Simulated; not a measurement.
An input:

Input:
```yaml
crystal:
  lattice:
    - [5.2968145635, 0.0, 0.0]
    - [-2.6484072817, 4.5871759711, 0.0]
    - [0.0, 0.0, 4.2297364931]
  atoms:
    - { symbol: Co, position: [0.0, 0.5, 0.0] }
    - { symbol: Co, position: [0.5, 0.0, 0.0] }
    - { symbol: Co, position: [0.5, 0.5, 0.0] }
    - { symbol: Sn, position: [0.6666666667, 0.3333333333, 0.5] }
    - { symbol: Sn, position: [0.3333333333, 0.6666666667, 0.5] }
    - { symbol: Sn, position: [0.0, 0.0, 0.0] }
kpoints:
  mp_grid: { grid: [9, 9, 10] }
basis: { xc_grid: 2 }
hamiltonian:
  xc: pbe
  pseudopotentials: { kind: paw }
scf:
  occupations: { method: gaussian, width: 0.1 }
relax:
  f_tol: 0.01
  max_steps: 60
  cell: { stress_tol: 0.015 }
output: { eigenvalues: true }
```

**Question.** How many symmetry operations and irreducible k-points will the run report?

**Answer.** 24 operations, 72 of 810 k-points.

**Question.** With a cutoff of 420 eV, how many plane waves at Γ?

**Answer.** 2025.

It took roughly 70 core-seconds on shared server cores.

Space group P6/mmm. The cell was relaxed with PBE under the symmetry of its start. No spin polarisation was allowed. Spin–orbit coupling is left out wherever it is not named.

Potentials: the later of the program's two PAW sets.

The program is a plane-wave DFT code.
